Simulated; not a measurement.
The relaxed structure here is a generated cell of Si2Mo: the first start was made by placing the elements on the sites of a structure type, and the end was not matched to a known phase here, so it may be hypothetical. Known forms of Si2Mo include space group No. 139.

A relaxed structure of Si$_{2}$Mo. Computed with r2SCAN (plane waves to 500 eV, PAW, scalar-relativistic).

```
CELL_PARAMETERS angstrom
      1.62823    -4.26763     0.00000
      1.62823     4.26763     0.00000
      0.00000     0.00000     5.97737
ATOMIC_POSITIONS crystal
  Mo 0.92876 0.07124 0.25000
  Mo 0.07124 0.92876 0.75000
  Si 0.64637 0.35363 0.44127
  Si 0.64637 0.35363 0.05873
  Si 0.35363 0.64637 0.55873
  Si 0.35363 0.64637 0.94127
```

Question: Find the space group and the Wyckoff positions (tolerance 0.01 Å).

Answer: Space group Cmcm (No. 63); a = 3.2565 Å, b = 8.5353 Å, c = 5.9774 Å, α = 90.00°, β = 90.00°, γ = 90.00°

```tsv
atom	site	symmetry	x	y	z
Mo	4c	m2m	0.0000	0.0712	0.7500
Si	8f	m..	0.0000	0.6464	0.0587
```

Question: Give the shortest distances between elements (the closest pairs, up to four, under 3.6 Å).

Answer: Si–Si 2.29 Å; Mo–Si 2.54 Å; Mo–Mo 3.23 Å.

| Item | Value |
|---|---|
| Volume per atom | 13.84 Å³ |
| Band gap | zero (metallic) |
| Density of states at the Fermi level | about 0.13 states/eV/atom (0.05 eV Fermi–Dirac broadening, 15×15×8 k-mesh) |

No spin polarisation in the result.

The run could not lose the symmetry of its start, so the end can be a saddle point.

It was reached from a disturbed copy of a P6/mmm (No. 191) cell, against which it lies -0.57 eV/atom.
